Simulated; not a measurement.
**MgCd2Se3: balancing the decomposition**

These are results of DFT PBE, scalar-relativistic, plane waves, PAW, not measurements. All cells share a 420 eV cutoff and Γ-centred k meshes spaced at most about 0.3 Å⁻¹ (about 0.25 or finer for metals, 2π included). No spin polarisation.

Formation energies are uncorrected and refer to the elements' standard structures at the same level.

All energies are static (0 K, no zero-point motion). The reference form of Se is held partly by dispersion forces, which this level lacks.

A trial structure of MgCd2Se3 (reached from: random cell; relaxed: space group P6/mmm (No. 191), a = 5.292 Å, c = 5.554 Å) has a formation energy of -0.393 eV/atom. At its composition the lowest mixture among the elements and 15 reference phases computed alike (others may be missing) consists of these:

```
        phase             source  ΔE_f (eV/atom)
 CdSe (F-43m)  Materials Project          -0.633
MgSe (P6_3mc)  Materials Project          -1.261
```

Task: Write the balanced decomposition and find its energy per atom, per formula unit and per mole of formula units.

Result: Balancing Mg, Cd and Se gives MgCd2Se3 → 2 CdSe + MgSe. The left side holds 6 atoms, and the products take 4/6 (CdSe) and 2/6 (MgSe) of them. The mixture therefore lies at 4/6 × (-0.633) + 2/6 × (-1.261) = -0.842 eV/atom. The reaction energy is -0.842 − (-0.393) = -0.449 eV/atom. Times 6 atoms that is -2.694 eV per MgCd2Se3, and times 96.485 it is -260 kJ per mole of MgCd2Se3. Decomposition is downhill, so the trial structure is unstable against this mixture.
